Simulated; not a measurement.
All numbers below come from DFT PBE, scalar-relativistic, plane waves, PAW. All cells share a 420 eV cutoff and Γ-centred k meshes spaced about 0.3 Å⁻¹ or finer (0.25 for metals, 2π included). No spin polarisation in the final relaxations.

All energies are static (0 K, no zero-point motion). All come from trial cells, and lower structures may exist.

Question: These unrelaxed guesses for SrAg₄Sb₂ are each relaxed within their symmetry. Order them by the energy at which they end, lowest first.
A.

```
Sr Ag Sb
1.0
     2.30727   -7.78987    0.00000
     2.30727    7.78987    0.00000
     0.00000    0.00000    4.56530
Sr Ag Sb
1 4 2
Direct
  0.00000 0.00000 0.00000
  0.81034 0.18966 0.50000
  0.18966 0.81034 0.50000
  0.69611 0.30389 0.00000
  0.30389 0.69611 0.00000
  0.58927 0.41073 0.50000
  0.41073 0.58927 0.50000
```

B.

```
Sr Ag Sb
1.0
     8.50000    0.00000    0.00000
     0.00000    8.50000    0.00000
     0.00000    0.00000    4.54000
Sr Ag Sb
2 8 4
Direct
  0.50000 0.50000 0.00000
  0.00000 0.00000 0.50000
  0.09200 0.34600 0.00000
  0.34600 0.09200 0.00000
  0.84600 0.40800 0.50000
  0.59200 0.15400 0.50000
  0.90800 0.65400 0.00000
  0.65400 0.90800 0.00000
  0.15400 0.59200 0.50000
  0.40800 0.84600 0.50000
  0.28000 0.28000 0.50000
  0.78000 0.22000 0.00000
  0.72000 0.72000 0.50000
  0.22000 0.78000 0.00000
```

Answer: B (ends in P4_2/mnm, 0 meV/atom), A (ends in Cmmm, 40 meV/atom).

Spin–orbit coupling, which can matter for Sb, is left out. Cells relaxed within their symmetry can be saddle points. The part of the Crystallography Open Database at hand lists SrAg4Sb2 in space group No. 166, which no cell shown has. Some structure types and database cells were kept out of the candidates from the start, so a known form may be missing.

Time and hardware: 4 of the runs behind this (PBE cell relaxation; inputs of 7 to 14 atoms) took 51 s to 6 min of wall time each, on one thread of AMD EPYC 7R43 (Zen 3). Launch command: `dft run input.yaml --threads 1 --pin off --max-ram 2560MiB --backend cpu --events-out ev --progress --plain --runs-dir out`. The hosts were shared, so the times are rough. The program was a development build.
